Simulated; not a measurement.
**How far is this Al₂Cu from the hull?**

Theory: DFT PBE, scalar-relativistic, plane waves, PAW. Settings: cutoff 420 eV, Γ-centred meshes spaced at most about 0.3 Å⁻¹, and about 0.25 Å⁻¹ or finer for metals (2π included), Gaussian smearing. No spin polarisation.

The zero of energy is the elements' standard structures at the same level; no fitted shifts are applied.

These are static total energies at zero pressure.

The competitors are the elements and 6 reference phases of this chemical system (from databases or known types: Al2Cu, Al3Cu, Al3Cu2, Al4Cu9, AlCu, AlCu3), relaxed at the same level; other known phases may be missing.

The candidate was reached from: Al and Cu ordered on hcp sites.

Space group P-3m1 (No. 164). a = 2.787 Å, b = 2.787 Å, c = 13.240 Å, α = 90.00°, β = 90.00°, γ = 120.00°
```
atom  site  symmetry       x       y       z
  Al    2d       3m. 0.3333  0.6667  0.2281
  Al    2d       3m. 0.3333  0.6667  0.5921
  Cu    2d       3m. 0.3333  0.6667  0.9240
```

Question: Where does it stand against these competitors?

Answer: Not the lowest form: another structure of the same formula lies lower. Its formation energy is -0.005 eV/atom. The lowest competing phase at this composition is this:

```csv
phase,space group,source,share of atoms,ΔE_f (eV/atom)
Al2Cu,Fm-3m (No. 225),Materials Project,1.0000,-0.185
```

The candidate lies 180 meV/atom above this phase (179 meV/atom from unrounded values). The candidate matches no cell in the subsets of the Crystallography Open Database and the Materials Project at hand. It is metastable at best. Whether it is a true minimum wasn't tested by phonons. The Crystallography Open Database lists this formula in another space group (No. 140).
